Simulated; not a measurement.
ZnPd:
```
ZnPd
1.0
    2.90099     0.00000     0.00000
    0.00000     2.90099     0.00000
    0.00000     0.00000     3.42939
Zn Pd
1 1
Direct
  0.50000   0.50000   0.50000
  0.00000   0.00000   0.00000
```

Relaxed with PBE.

**Question.** Tabulate the valence density and the electron localisation function along the shortest Zn–Pd contact (2.67 Å), PBE in a plane-wave PAW code.

**Answer.** 

```tsv
distance from Zn (Å)	density (e/Å³)	ELF
0.27	21.15	0.00
0.40	8.79	0.01
0.53	3.18	0.04
0.67	1.32	0.12
0.80	0.70	0.18
0.94	0.43	0.19
1.07	0.31	0.19
1.20	0.27	0.21
1.34	0.28	0.23
1.47	0.35	0.22
1.60	0.53	0.26
1.74	0.92	0.35
1.87	1.95	0.46
2.01	4.18	0.53
2.14	7.41	0.54
2.27	10.52	0.48
2.41	12.61	0.36
```

The density is the valence pseudo-density with augmentation charge, so density and ELF within about 1 Å of a nucleus are not all-electron values.

Space group P4/mmm (L1₀ or tetragonal B2). The first step of the workflow began from a Materials Project structure, measured or hypothetical; the Crystallography Open Database files this formula in space group No. 123, but the cells were not matched. Its standing as an ambient phase is unchecked. The cell was relaxed with PBE under the symmetry of its start; of distortions, only those at the zone centre were tested. No spin polarisation was allowed.

Potentials: the later of the program's two PAW sets.
